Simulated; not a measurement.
GaN:
Space group Fm-3m (No. 225); a = 4.268 Å, b = 4.268 Å, c = 4.268 Å, α = 90.00°, β = 90.00°, γ = 90.00°

```json
[
 {"atom": "Ga", "site": "4a", "symmetry": "m-3m", "x": "0.0000", "y": "0.0000", "z": "0.0000"},
 {"atom": "N", "site": "4b", "symmetry": "m-3m", "x": "0.5000", "y": "0.5000", "z": "0.5000"}
]
```
(The calculation used a cell of 2 atoms; values per cell refer to that cell.)

Relaxed with PBE.

Problem. Which orbitals make up the states near the band edges in DFT-PBE with PAW potentials?

Solution. Top 1 eV of the valence band: N 2p 91 %. Bottom 1 eV of the conduction band: Ga 4s 78 %, N 2s 9 %, N 2p 8 %. Projections are on Löwdin-orthogonalised atomic valence shells; empty p or d shells of many metals are not among them.

Problem. Tabulate the density of states.

Solution. States/eV per cell of 2 atoms, in 0.25 eV bins, energy from the valence-band maximum.

| E (eV) | total | N 2p | Ga 4s | Ga 4p |
|---|---|---|---|---|
| -7.85 | 0.19 | 0.10 | 0.08 | 0.01 |
| -7.60 | 0.29 | 0.15 | 0.11 | 0.01 |
| -7.35 | 0.37 | 0.19 | 0.13 | 0.02 |
| -7.10 | 0.45 | 0.23 | 0.15 | 0.04 |
| -6.85 | 0.57 | 0.29 | 0.17 | 0.06 |
| -6.60 | 0.84 | 0.44 | 0.20 | 0.13 |
| -6.35 | 1.37 | 0.72 | 0.28 | 0.25 |
| -6.10 | 1.08 | 0.56 | 0.20 | 0.19 |
| -5.85 | 0.58 | 0.30 | 0.11 | 0.08 |
| -5.60 | 0.39 | 0.20 | 0.07 | 0.04 |
| -5.35 | 0.37 | 0.20 | 0.07 | 0.04 |
| -5.10 | 0.48 | 0.26 | 0.07 | 0.08 |
| -4.85 | 0.53 | 0.30 | 0.07 | 0.09 |
| -4.60 | 0.54 | 0.32 | 0.07 | 0.10 |
| -4.35 | 0.57 | 0.34 | 0.07 | 0.11 |
| -4.10 | 0.62 | 0.38 | 0.07 | 0.11 |
| -3.85 | 0.64 | 0.40 | 0.07 | 0.12 |
| -3.60 | 0.69 | 0.45 | 0.06 | 0.13 |
| -3.35 | 0.74 | 0.49 | 0.06 | 0.14 |
| -3.10 | 0.85 | 0.59 | 0.06 | 0.16 |
| -2.85 | 0.99 | 0.71 | 0.05 | 0.19 |
| -2.60 | 0.98 | 0.71 | 0.04 | 0.18 |
| -2.35 | 0.98 | 0.73 | 0.04 | 0.17 |
| -2.10 | 0.98 | 0.75 | 0.03 | 0.16 |
| -1.85 | 0.99 | 0.77 | 0.03 | 0.14 |
| -1.60 | 1.00 | 0.80 | 0.02 | 0.13 |
| -1.35 | 1.01 | 0.83 | 0.02 | 0.12 |
| -1.10 | 1.04 | 0.88 | 0.01 | 0.10 |
| -0.85 | 1.06 | 0.93 | 0.01 | 0.08 |
| -0.60 | 1.11 | 1.00 | 0.00 | 0.06 |
| -0.35 | 1.22 | 1.13 | 0.00 | 0.04 |
| -0.10 | 0.46 | 0.43 | 0.00 | 0.01 |
| 0.15 | 0.00 | 0.00 | 0.00 | 0.00 |
| 0.40 | 0.00 | 0.00 | 0.00 | 0.00 |
| 0.65 | 0.02 | 0.00 | 0.01 | 0.00 |
| 0.90 | 0.04 | 0.00 | 0.03 | 0.00 |
| 1.15 | 0.05 | 0.00 | 0.04 | 0.00 |
| 1.40 | 0.07 | 0.01 | 0.05 | 0.00 |
| 1.65 | 0.08 | 0.01 | 0.06 | 0.01 |
| 1.90 | 0.10 | 0.01 | 0.07 | 0.01 |
| 2.15 | 0.12 | 0.02 | 0.08 | 0.01 |
| 2.40 | 0.15 | 0.02 | 0.09 | 0.02 |
| 2.65 | 0.17 | 0.03 | 0.10 | 0.02 |
| 2.90 | 0.20 | 0.04 | 0.11 | 0.03 |
| 3.15 | 0.23 | 0.05 | 0.13 | 0.03 |
| 3.40 | 0.27 | 0.06 | 0.14 | 0.04 |
| 3.65 | 0.31 | 0.07 | 0.16 | 0.05 |
| 3.90 | 0.36 | 0.08 | 0.17 | 0.06 |
| 4.15 | 0.42 | 0.10 | 0.20 | 0.07 |
| 4.40 | 0.50 | 0.13 | 0.22 | 0.08 |
| 4.65 | 0.67 | 0.18 | 0.28 | 0.11 |
| 4.90 | 1.00 | 0.26 | 0.36 | 0.21 |
| 5.15 | 0.93 | 0.22 | 0.28 | 0.24 |

This is a known high-pressure phase of the composition, computed here at zero pressure and temperature. The PBE relaxation kept the symmetry of its start; whether a distortion lowers the energy is not shown. Spin–orbit coupling is left out wherever it is not named.

Potentials: the later of the program's two PAW sets.
